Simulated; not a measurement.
CO2 on a (100) slab of TaN (P-6m2 (No. 187)), 6 planes, outer planes Ta (top) and N (bottom), 1 a cell of 33.7 Å², relaxed and still whole (its atoms last):

```xyz
27
Lattice="5.7616 0.0000 0.0000 0.0000 5.8570 0.0000 0.0000 0.0000 23.9177" Properties=species:S:1:pos:R:3 pbc="T T T"
N     0.0000    4.3928    8.0000
N     0.0000    1.4643    8.0000
N     2.8808    4.3928    8.0000
N     2.8808    1.4643    8.0000
Ta    1.4404    0.0000    8.8454
Ta    1.4404    2.9285    8.8454
Ta    4.3212    0.0000    8.8454
Ta    4.3212    2.9285    8.8454
N     0.0000    2.9285   10.5362
N     0.0000    0.0000   10.5362
N     2.8808    2.9285   10.5362
N     2.8808    0.0000   10.5362
Ta    1.4404    4.3924   11.4120
Ta    1.4403    1.4642   11.4130
Ta    4.3212    4.3929   11.4121
Ta    4.3213    1.4643   11.4133
N    -0.0001    1.4646   13.1007
N    -0.0001    4.3927   13.0964
N     2.8807    1.4645   13.1017
N     2.8810    4.3925   13.0996
Ta    1.4410    2.9291   13.9486
Ta    1.4384   -0.0027   13.9802
Ta    4.3236    2.9315   13.9801
Ta    4.3199   -0.0008   13.9479
O     0.6523   -0.7165   17.6549
C    -0.1256   -1.5897   17.5985
O    -0.9049   -2.4630   17.5437
```

The calculation used DFT PBE+D3(BJ), scalar-relativistic, plane waves, PAW. Plane waves to 420 eV, a k mesh through Γ of 3×3×1 on the computed 27-atom cell and Gaussian smearing (0.10 eV); no spin polarisation. The cell repeats along c with a dipole correction in the vacuum.

It binds with 0.21 eV a molecule against the clean slab and the free molecule (no zero-point or thermal terms); its shortest contact is O–Ta 3.63 Å. Take first-order desorption with no barrier to adsorption, no reaction on the face and an assumed prefactor of 10^13 s⁻¹.

**Question.** How long does a molecule stay at 300 K?

**Answer.** τ = ν⁻¹·exp(E/k_BT) with k_BT = 0.0259 eV: E/k_BT = 8.1, so τ ≈ 3×10^-10 s. At about one hit a site a second (10⁻⁶ mbar) the coverage is near τ × 1 s⁻¹, so a layer needs more than atmospheric pressure.

**Question.** Where does its peak lie in a desorption experiment heated at 2 K/s?

**Answer.** The peak obeys E/(k_B·T_p²) = (ν/β)·exp(−E/k_BT_p). Solving gives T_p ≈ 81 K (E/k_BT_p = 30.2). An error of 0.1 eV in E moves it by about 38 K, and larger molecules have larger prefactors, which lowers it.

**Question.** Is this physisorption or chemisorption?

**Answer.** The tightest contact, O–Ta 3.63 Å, is 1.54 times the sum of covalent radii, and deformation and lateral interaction add up to -0.01 eV; about 0.01 e cross the plane between them. This is physisorption.

The reference crystal is a form of TaN, which isn't its usual structure.

Wall-clock times, where recorded: PBE+D3(BJ) single point (3 runs, 3 to 27 atoms), 0.83 to 7.4 s each on 4 threads; PBE+D3(BJ) cell relaxation (2 atoms), 9.6 s on 4 threads; PBE+D3(BJ) relaxation (4 runs, 3 to 27 atoms), 32 s to 5.4 min each on 1 to 4 threads. They ran on AMD EPYC 9R45 (Zen 5) or Intel Xeon 6975P-C (Granite Rapids), where recorded. Launch command of the longest: `dft run input.yaml --threads 4 --pin off --max-ram 10240MiB --backend cpu --events-out ev --progress --plain --runs-dir out`. Each time covers all that its run computed. Some hosts were shared, and the program was a development build.
